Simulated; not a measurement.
The relaxed structure here is a generated cell of AlFe: the first start was made by a random draw of sites in a space group, and the end was not matched to a known phase here, so it may be hypothetical. Known forms of AlFe include space group No. 221.

A relaxed structure of AlFe. Space group P4₃32 (No. 212). Level of theory: PBE (plane waves to 420 eV, PAW, scalar-relativistic).

```cif
data_Al4Fe4
_chemical_formula_sum 'Al4 Fe4'
_space_group_name_H-M_alt 'P4332'
_space_group_IT_number 212
_space_group_name_Hall 'P 4acd 2ab 3'
_cell_length_a 6.75709
_cell_length_b 6.75709
_cell_length_c 6.75709
_cell_angle_alpha 90.000
_cell_angle_beta 90.000
_cell_angle_gamma 90.000
loop_
_atom_site_label
_atom_site_type_symbol
_atom_site_symmetry_multiplicity
_atom_site_Wyckoff_symbol
_atom_site_fract_x
_atom_site_fract_y
_atom_site_fract_z
_atom_site_occupancy
Al1 Al 4 b 0.62500 0.62500 0.62500 1
Fe1 Fe 4 a 0.12500 0.12500 0.12500 1
```

```yaml
volume_per_atom: 38.56 Å³
density: 1.78 g/cm³
band_gap: zero (metallic)
Density of states at the Fermi level: about 1.9 states/eV/atom (0.05 eV Fermi–Dirac broadening, 7×7×7 k-mesh)
magnetic_moment: net 1.19 μB/atom, ferromagnetic
shortest_distances: Al–Fe 2.39 Å
k-mesh: 7×7×7
```

Spin state reached: ferromagnetic (net 1.19 μB/atom), from parallel starting moments; other spin orders were not run from this start.

The run could not lose the symmetry of its start, so the end can be a saddle point.

All atoms sit on sites fixed by symmetry, so only the cell could relax.
